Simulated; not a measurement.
## Is this LaAl4Cl3 stable against decomposition?

Level of theory: DFT PBE, scalar-relativistic, plane waves, PAW. Settings: cutoff 420 eV, Γ-centred meshes spaced at most about 0.3 Å⁻¹, and about 0.25 Å⁻¹ or finer for metals (2π included), Gaussian smearing. No spin polarisation.

The zero of energy is the elements' standard structures at the same level (Cl₂ as a molecule); no fitted shifts are applied.

These are static total energies at zero pressure. Weakly bound directions are ill-defined at this level, which has no dispersion term (LaAl4Cl3 P4/mmm).

The competitors are the elements and 9 reference phases of this chemical system (from databases or known types, among them AlCl3, La16Al13, La3Al, La3Al11, LaAl, LaAl2, LaAl3, LaCl), relaxed at the same level; other known phases may be missing.

The candidate was reached from: TlCu4Se3 type (P4/mmm).

```cif
data_structure
_symmetry_space_group_name_H-M 'P 1'
_symmetry_Int_Tables_number 1
_cell_length_a 3.7453
_cell_length_b 3.7453
_cell_length_c 14.9335
_cell_angle_alpha 90.000
_cell_angle_beta 90.000
_cell_angle_gamma 90.000
_cell_volume 209.47
loop_
_atom_site_label
_atom_site_type_symbol
_atom_site_fract_x
_atom_site_fract_y
_atom_site_fract_z
_atom_site_occupancy
La1 La 0.00000 0.00000 0.50000 1
Al1 Al 0.00000 0.50000 0.16137 1
Al2 Al 0.00000 0.50000 0.83863 1
Al3 Al 0.50000 0.00000 0.16137 1
Al4 Al 0.50000 0.00000 0.83863 1
Cl1 Cl 0.50000 0.50000 0.39453 1
Cl2 Cl 0.50000 0.50000 0.60547 1
Cl3 Cl 0.00000 0.00000 0.00000 1
```

The lowest competing mixture at this composition:

```csv
phase,space group,source,share of atoms,ΔE_f (eV/atom)
Al,-,element,0.5000,0.000
LaCl3,P6_3/m (No. 176),Materials Project,0.5000,-2.461
```

Question: What are the hull's energy here, the candidate's formation energy and its margin?

Answer: The hull lies at -1.230 eV/atom, the weighted sum of the last column. The candidate has -0.547 eV/atom, which is 0.68 eV/atom above it. The candidate matches no cell in the subsets of the Crystallography Open Database and the Materials Project at hand. A phase this far over the hull is unlikely to be made.
